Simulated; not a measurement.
# Two states of FeSb

```
CELL_PARAMETERS angstrom
5.61492 2.80746 2.80746
2.80746 5.61492 2.80746
2.80746 2.80746 5.61492
ATOMIC_POSITIONS crystal
Fe 0.00000 0.00000 0.00000
Fe 0.50000 0.50000 0.50000
Sb 0.25000 0.25000 0.25000
Sb 0.75000 0.75000 0.75000
```

Method: r2SCAN; PAW, plane waves to 500 eV, 5×5×5 (shifted by 0.5, 0.5, 0.5 steps) mesh, fermi-dirac occupations (width 0.1 eV), atoms fixed.

State A: Fe1 up, Fe2 up (collinear spin). State B: Fe1 up, Fe2 down (collinear spin).

Task: Which state is lower, and how do they differ?

Result: State B is lower by 22.3 meV an atom at zero smearing; in free energy at this smearing B lies -23.1 meV an atom from A.

| state | free energy (meV/atom) | largest moment in a small sphere (μB) | net moment (μB/cell) | gap on mesh (eV) | pressure (GPa) | largest force (eV/Å) |
| --- | --- | --- | --- | --- | --- | --- |
| A | 23.1 | 3.21 | 6.33 | metal | -4.8 | 0.03 |
| B | 0.0 | 3.31 | 0.00 | metal | -2.7 | 0.00 |

Origin: a known structure type with other elements, at an estimated volume, so it need not be a known compound. Caveats: the k mesh is coarse if the cell is a metal.

Time and hardware: of two timed runs behind this (inputs of 4 atoms), the shorter needed 2.6 min of wall time and the longer 8.2 min, on one thread (processor not recorded). The program was a development build.
